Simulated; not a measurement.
Bi:
```xyz
2
Lattice="0.0000 3.5829 3.5829 3.5829 0.0000 3.5829 3.5829 3.5829 0.0000" Properties=species:S:1:pos:R:3 pbc="T T T"
Bi     0.0000     0.0000     0.0000
Bi     1.7915     1.7915     1.7915
```

Relaxed with PBEsol. Special points in fractions of this cell's reciprocal vectors: Γ (0.000, 0.000, 0.000); X (0.500, 0.000, 0.500); U (0.625, 0.250, 0.625); K (0.375, 0.375, 0.750); L (0.500, 0.500, 0.500); W (0.500, 0.250, 0.750).

Q: List the band energies nearest the Fermi level at these points for DFT-PBEsol with PAW potentials.

A: In eV from the Fermi level; about four levels below and three above (degenerate sets whole), none deeper than 8.9 eV; points with the same levels are listed once.

```tsv
k	below	above
Γ	-7.64 -1.26 -1.26 -1.26	0.95 0.95 0.95
X	-2.95 -2.95 -0.38 -0.38	4.56 4.56 6.14 6.14
U	-3.45 -2.71 -0.44	1.15 3.36 3.68
L	-2.38 -2.08 -2.08	2.01 2.01 4.08
W	-3.24 -3.24	0.72 0.72 2.96 2.96
```

Space group Fd-3m (diamond). The start of the workflow was typed in or built on a structure type; neither database checked (COD, Materials Project) lists it. It is not the phase usual at ambient conditions (space group No. 166). The PBEsol relaxation kept the symmetry of its start. At this level the phase is mechanically unstable. Spin–orbit coupling is left out wherever it is not named.

Potentials: the earlier of the program's two PAW sets. The files were generated under PBE; for other functionals the program regenerates the frozen cores, and for LDA and PBEsol the local potential too.
